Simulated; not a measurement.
Input file of a DFT run on RaSe with the program:

```yaml
crystal:
  lattice:
    - [4.6746662642, 0.0, 0.0]
    - [-2.3373331321, 4.0483797391, 0.0]
    - [0.0, 0.0, 4.2233146512]
  atoms:
    - { symbol: Ra, position: [0.0, 0.0, 0.0] }
    - { symbol: Se, position: [0.6666666667, 0.3333333333, 0.5] }
basis:
  ecutwfc: 600
  ecutrho_ratio: 5
kpoints:
  mp_grid: { grid: [6, 6, 4] }
hamiltonian:
  xc: pbe
scf:
  occupations: { method: gaussian, width: 0.05 }
output:
  forces: true
  stress: true
  eigenvalues: true
relax:
  f_tol: 0.04
  max_steps: 40
  cell: { stress_tol: 0.4, fix: [volume] }
```

This is a trial structure: the heavier alkaline earths' oxides and chalcogenides take the rock-salt structure.

**Question.** What will the run give?

**Answer.** Energy lowered by 0.6 meV/atom, pressure -0.1 GPa, gap on the mesh 1.69 eV (PBE, scalar-relativistic).

What the program printed, in part:

```
Pseudopotentials: kind: paw
Pseudopotential: Ra, paw, valence charge 20, recommended cutoff 540 eV (normal), Ra.paw
Pseudopotential: Se, paw, valence charge 16, recommended cutoff 420 eV (normal), Se.paw
Crystal: 2 atoms, lattice volume = 79.925 Å³
Basis set: ecut = 600 eV, 2693 PW (Γ), exchange–correlation on 90×90×80 points (8 copies of the dense FFT grid, shifted against one another)
Bands: 22, of which v1, the nominal top of the filled ones, is band 18 counted from 1 (17 counted from 0)
Symmetry: 12 space group operations
Space group: P-6m2 (ITA 187), of the structure as read, at distance tolerance 4.3e-5 Å
k-points: 21 of 144 (time reversal used)
Initial density: superposition of atomic densities (chi_scale 0.1, normalization cell, long waves kept (reshape's long-wave potential 0.00 eV rms))
Initial wavefunctions: pseudopotential atomic-orbital guess
Functional: x = pbe(κ = 0.804, μ = 0.21951), c = pbe(β = 0.06672)
```

SCF trace (energy estimate counted from the last row; the run made several SCF loops, for ionic steps, more bands or searches for a lower state, numbered loop.iteration):
```tsv
iteration	ΔE (eV)	density residual (eV)
1.1	-2.578	6.91e0
1.2	-0.333	6.77e-1
1.3	-0.019	1.07e-1
1.4	0.007	1.32e-2
1.5	2.8e-03	1.10e-3
1.6	1.2e-03	2.63e-5
1.7	1.1e-03	2.98e-6
1.8	1.1e-03	1.84e-7
1.9	1.1e-03	3.99e-9
2.1	1.7e-05	9.42e-5
2.2	1.6e-05	2.80e-5
2.3	2.0e-06	1.10e-6
2.4	1.0e-06	2.63e-7
2.5	1.0e-06	1.18e-8
3.1	1.6e-04	4.94e-8
3.2	4.1e-05	1.35e-8
3.3	1.0e-06	1.28e-9
3.4	0.000	2.39e-10
```

```
SCF converged after 4 iterations
Free energy (F): -20830.888662 eV
E sigma→0 (E₀):  -20830.888662 eV
Fermi energy:    8.559058 eV
--- Forces (eV/Å), atoms counted from 1 ---
  atom   1  Ra     0.00000000     0.00000000     0.00000000
  atom   2  Se     0.00000000     0.00000000     0.00000000
--- Stress (GPa, compression-positive) ---
       -0.033121       0.000000       0.000000
        0.000000      -0.033121       0.000000
        0.000000       0.000000      -0.096861
  P = ⅓ Tr σ = -0.0544 GPa (-0.544 kbar)
--- Band table (eV; the first three rows and the last of 21) ---
  k-point 0: bands = ["-55.1889", "-55.1889", "-55.1753", "-55.1720", "-55.1720", "-37.9060", "-37.9060", "-37.9042", "-37.9040", "-37.9040", "-21.1840", "-3.3184", "-2.8379", "-2.8379", "-2.7074", "7.0259", "7.0259", "7.7141", "9.4040", "10.0177", "13.0586", "13.0586"]
  k-point 1: bands = ["-55.1889", "-55.1889", "-55.1752", "-55.1720", "-55.1720", "-37.9060", "-37.9060", "-37.9041", "-37.9040", "-37.9040", "-21.1710", "-3.9634", "-2.7949", "-2.7949", "-2.1078", "6.1567", "7.0746", "7.0746", "10.8910", "11.3814", "11.8709", "11.8709"]
  k-point 2: bands = ["-55.1889", "-55.1889", "-55.1751", "-55.1720", "-55.1720", "-37.9061", "-37.9061", "-37.9041", "-37.9040", "-37.9040", "-21.1579", "-4.3456", "-2.7510", "-2.7510", "-1.7425", "5.2343", "7.1016", "7.1016", "11.6568", "11.6568", "12.0990", "12.3999"]
  k-point 20: bands = ["-55.1889", "-55.1889", "-55.1751", "-55.1720", "-55.1720", "-37.9061", "-37.9061", "-37.9040", "-37.9040", "-37.9040", "-21.1403", "-3.2767", "-3.1154", "-3.0762", "-3.0304", "5.8357", "6.4490", "7.4338", "11.6129", "12.6867", "12.9443", "13.8536"]
--- Relaxed structure (2 steps of the walk, 2 accepted, 1 SCFs on fresh bases) ---
  F+E_penalty+E_count = -20830.88866172 eV   max|allowed force component| = 2.776e-17 eV/Å   (the final SCF, on the basis selected at the relaxed cell)
  cell:  # Å, volume = 79.9255 Å³
    - [4.65661, 0.0, 0.0]
    - [-2.32831, 4.03275, 0.0]
    - [0.0, 0.0, 4.25612]
  atoms:
    - { symbol: Ra, position: [0.00000, 0.00000, 0.0] }
    - { symbol: Se, position: [0.66667, 0.33333, 0.50000] }
```

It took roughly 50 core-seconds on a shared host.

Absolute energies hang on the potentials; compare differences alone.

Kohn–Sham gaps of semilocal functionals lie under measured ones, often by a third or more. No spin–orbit coupling, a notable omission for heavy elements.
